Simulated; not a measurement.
KCr3O8 in space group C2/m (No. 12; Pearson symbol mS24) at seven volumes, plane-wave PAW PBEsol, shape and atoms relaxed at each. One row is withheld.

```csv
V (Å³/atom),P (GPa),gap on the k-mesh (eV)
13.451,2.95,0.30
13.894,1.83,0.30
14.337,0.88,0.29
14.781,0.00,0.29
15.224,?,?
15.668,-1.28,0.30
16.111,-1.72,0.31
```

**Question.** Fit the shown pressures and predict the withheld one.

**Answer.** P = (3/2)B₀(x^(7/2) − x^(5/2))[1 + (3/4)(B′ − 4)(x − 1)] with x = (V₀/V)^(2/3). Least squares on the six rows gives V₀ = 14.797 Å³/atom, B₀ = 24.9 GPa, B′ = 4.60. At V = 15.224, x = 0.9812 and P = -0.66 GPa. The run itself gave -0.76 GPa.

**Question.** Do the same for the gap.

**Answer.** A parabola in y = ln(V/V₀) gives E_g = 0.29 + (0.1)y + (2)y² eV; at y = 0.0284 that is 0.29 eV. The run gave 0.30 eV.

The workflow started from a Materials Project entry (that database holds measured and hypothetical structures alike); the Crystallography Open Database files this formula in space group No. 12, but the cells were not matched. Whether it is the stable phase at ambient conditions was not checked. Symmetry was held in the PBEsol relaxation; of distortions, only those at the zone centre were tested. Magnetic state: ferromagnetic, with the moment mainly on one of the three Cr atoms in the primitive cell. Both collinear starts ended in this same state; antiferromagnetic order between cells was not tried, so it is not a proven ground state. No Hubbard U is applied.

Potentials: the earlier of the program's two PAW sets. The files were generated under PBE; for other functionals the program regenerates the frozen cores, and for LDA and PBEsol the local potential too.
